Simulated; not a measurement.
# Is this Cd₅S stable against decomposition?

Level of theory: DFT PBE, scalar-relativistic, plane waves, PAW. All cells share a 420 eV cutoff and Γ-centred k meshes spaced about 0.3 Å⁻¹ or finer (0.25 for metals, 2π included). No spin polarisation.

Energies over the elements count from the elements' standard structures at the same level, with no fitted energy shifts.

These are static total energies at zero pressure. The reference form of S is held partly by dispersion forces, which this level lacks.

The competitors are the elements and 3 reference phases of this chemical system (from databases or known types: Cd2S, CdS, CdS2), relaxed at the same level; other known phases may be missing.

The candidate was reached from: a cell proposed by chemical analogy.

```
CELL_PARAMETERS angstrom
3.66653 0.00000 0.00000
-1.83326 3.17530 0.00000
0.00000 0.00000 12.21594
ATOMIC_POSITIONS crystal
Cd 0.66667 0.33333 0.86220
Cd 0.33333 0.66667 0.13780
Cd 0.66667 0.33333 0.31729
Cd 0.00000 0.00000 0.50000
Cd 0.33333 0.66667 0.68271
S 0.00000 0.00000 0.00000
```

Task: Is it stable, and against what?

Result: Not stable. Its formation energy is -0.091 eV/atom. The lowest competing mixture at this composition is this:

```json
{"phase": "Cd", "space group": "-", "source": "element", "share of atoms": "0.6667", "ΔE_f (eV/atom)": "-0.0060"}
{"phase": "CdS", "space group": "P6_3mc (No. 186)", "source": "COD", "share of atoms": "0.3333", "ΔE_f (eV/atom)": "-0.660"}
```

The lowest database cell of Cd (-0.0060) lies slightly below the reference, hence the non-zero entry.

The mixture lies at -0.224 eV/atom, and the candidate lies 133 meV/atom above it. The candidate matches no cell in the subsets of the Crystallography Open Database and the Materials Project at hand. It is metastable at best. Phonons aren't part of this comparison.
